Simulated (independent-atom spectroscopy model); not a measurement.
# X-ray reflectivity of Rh / SnO₂ / InSb / LiNbO₃ / InP

Model calculation of the specular X-ray reflectivity by Parratt recursion with Névot-Croce roughness and Henke factors; no beam divergence or background; θ is the grazing angle of incidence, not 2θ. Photon energy 8047.8 eV; layers from the top.

```
 layer  density (g/cm³)  thickness (nm)  roughness of its top (nm)
    Rh            10.58            40.7                       0.44
  SnO₂             6.79            41.5                       0.19
  InSb             5.69            20.8                        0.4
LiNbO₃             4.52            16.4                       0.33
   InP             4.81       substrate                       0.89
```

```tsv
θ (°)	log₁₀ R
0.06	-0.01
0.07	-0.01
0.08	-0.01
0.09	-0.01
0.1	-0.02
0.11	-0.02
0.12	-0.02
0.13	-0.02
0.14	-0.02
0.15	-0.03
0.16	-0.03
0.17	-0.03
0.18	-0.03
0.19	-0.03
0.2	-0.04
0.21	-0.04
0.22	-0.04
0.23	-0.04
0.24	-0.05
0.25	-0.05
0.26	-0.05
0.27	-0.05
0.28	-0.06
0.29	-0.06
0.3	-0.07
0.31	-0.07
0.32	-0.07
0.33	-0.08
0.34	-0.09
0.35	-0.09
0.36	-0.10
0.37	-0.11
0.38	-0.12
0.39	-0.13
0.4	-0.15
0.41	-0.17
0.42	-0.20
0.43	-0.25
0.44	-0.33
0.45	-0.44
0.46	-0.54
0.47	-0.62
0.48	-0.75
0.49	-0.89
0.5	-0.93
0.51	-0.93
0.52	-0.98
0.53	-1.07
0.54	-1.23
0.55	-1.35
0.56	-1.31
0.57	-1.26
0.58	-1.28
0.59	-1.34
0.6	-1.45
0.61	-1.60
0.62	-1.72
0.63	-1.70
0.64	-1.60
0.65	-1.55
```

The reflectivity stays below one half from 0.44° on. Away from its ends the grid shows 2 minima deeper than 0.02 in log₁₀ R, and log₁₀ R is -1.5 at 0.65°. Above the critical angle this step would barely resolve the fastest fringes.
